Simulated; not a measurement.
Input:

CuCl:
```
CELL_PARAMETERS angstrom
      3.71737     0.00000     0.00000
     -1.85869     3.21934     0.00000
      0.00000     0.00000     6.18141
ATOMIC_POSITIONS crystal
  Cu 0.33333 0.66667 0.00860
  Cu 0.66667 0.33333 0.50860
  Cl 0.33333 0.66667 0.37640
  Cl 0.66667 0.33333 0.87640
```

This is the PBEsol-relaxed structure. Tensor components refer to the Cartesian frame of this cell.

**Question.** All from DFT-PBEsol with PAW potentials, unless another level is named. Predict the HSE06 gap on the PBEsol cell.

**Answer.** 2.51 eV.

**Question.** Next, the formation energy from the elements (no fitted shifts)?

**Answer.** -0.36 eV/atom.

**Question.** Predict the hole effective mass, band 2 of 2 at the edge.

**Answer.** 0.33 along x, 2.0 along z (mₑ).

Space group P6_3mc (wurtzite). The workflow started from an entry of the Crystallography Open Database (COD), which files this formula under 2 space groups. It is not the phase usual at ambient conditions (space group No. 216). Symmetry was held in the PBEsol relaxation; of distortions, only those at the zone centre were tested. The run is not spin-polarised. The references are the lowest solids computed at this level, not always the standard phases (solids in place of the gases).

Potentials: the later of the program's two PAW sets.
